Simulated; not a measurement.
Ti3CuC2:
```cif
data_C4Cu2Ti6
_chemical_formula_sum 'Ti6 Cu2 C4'
_space_group_name_H-M_alt 'P63/mmc'
_space_group_IT_number 194
_space_group_name_Hall '-P 6c 2c'
_cell_length_a 3.06182
_cell_length_b 3.06182
_cell_length_c 17.98920
_cell_angle_alpha 90.000
_cell_angle_beta 90.000
_cell_angle_gamma 120.000
loop_
_atom_site_label
_atom_site_type_symbol
_atom_site_symmetry_multiplicity
_atom_site_Wyckoff_symbol
_atom_site_fract_x
_atom_site_fract_y
_atom_site_fract_z
_atom_site_occupancy
Ti1 Ti 4 f 0.66667 0.33333 0.13330 1
Ti2 Ti 2 a 0.00000 0.00000 0.00000 1
Cu1 Cu 2 b 0.00000 0.00000 0.25000 1
C1 C 4 f 0.33333 0.66667 0.07214 1
```

This is the PBE-relaxed structure.

All from plane-wave PAW PBE, unless another level is named. Give the electronic character.

metallic (no gap).

Predict the formation energy from the elements (no fitted shifts).

-0.58 eV/atom.

Next, the density of states at the Fermi level?

0.93 states/eV per atom (mean over ±0.08 eV).

Space group P6_3/mmc. The start of the workflow was typed in or built on a structure type; neither database checked (COD, Materials Project) lists it. Whether it is the stable phase at ambient conditions was not checked. The cell was relaxed with PBE under the symmetry of its start; whether a distortion lowers the energy is not shown. The run is not spin-polarised. The references are the lowest solids computed at this level, not always the standard phases.

Potentials: the earlier of the program's two PAW sets.
